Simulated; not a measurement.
Given:

Ti:
```xyz
2
Lattice="0.0000 3.0593 3.0593 3.0593 0.0000 3.0593 3.0593 3.0593 0.0000" Properties=species:S:1:pos:R:3 pbc="T T T"
Ti     0.0000     0.0000     0.0000
Ti     1.5297     1.5297     1.5297
```
The run is spin-polarised.

This is the r²SCAN-relaxed structure.

Problem. All from r²SCAN in a plane-wave PAW code, unless another level is named. Give the magnetic order.

Solution. ferromagnetic.

Space group Fd-3m (diamond). The start of the workflow was typed in or built on a structure type; neither database checked (COD, Materials Project) lists it. It is not the phase usual at ambient conditions (space group No. 194). The r²SCAN relaxation kept the symmetry of its start; whether a distortion lowers the energy is not shown. The final state is ferromagnetic, chosen from 4 collinear starts compared on coarse meshes (ties went to the first, and starts can fall back to one state), not a proven ground state. Other orbital occupations within this spin state were not tried.

Potentials: the earlier of the program's two PAW sets. The files were generated under PBE; for other functionals the program regenerates the frozen cores, and for LDA and PBEsol the local potential too.
